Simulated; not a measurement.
**What DFT gives for Cd3P2**

```
Cd P
1.0
     6.39726    0.00000    0.00000
     0.00000    6.39726    0.00000
     0.00000    0.00000    6.39726
Cd P
6 4
Direct
  0.00000 0.50000 0.50000
  0.00000 0.50000 0.00000
  0.50000 0.00000 0.50000
  0.00000 0.00000 0.50000
  0.50000 0.00000 0.00000
  0.50000 0.50000 0.00000
  0.25000 0.25000 0.25000
  0.25000 0.75000 0.75000
  0.75000 0.75000 0.25000
  0.75000 0.25000 0.75000
```

Level: r2SCAN, no spin polarisation; 500 eV; 6×6×6 Γ-centred mesh; fermi-dirac occupations (width 0.1 eV); the program, fixed geometry.

Stress: The pressure is -4.7 GPa (compression positive), so with the atoms held at these fractions the cell would first shrink.
Electronic structure: It is a metal, with about 0.45 states/eV a cell as the mean within 0.25 eV of the Fermi level, mostly P p (76 %) and Cd s (16 %).
Charges: Bader charges in e: Cd +0.64, P -0.96. In the mean Cd gives up most and P takes most.
Formation energy: 0.09 eV an atom against the elements' usual phases (free molecules for gases, crystals otherwise, with no correction for O₂ or N₂), so at this geometry it isn't bound against them. Relaxing would lower it.

Origin: a known structure type with other elements, at an estimated volume, so it need not be a known compound.

Time and hardware: the run behind this (10 atoms in its input) needed 99 s (wall time) on one thread (processor not recorded). The program was a development build.
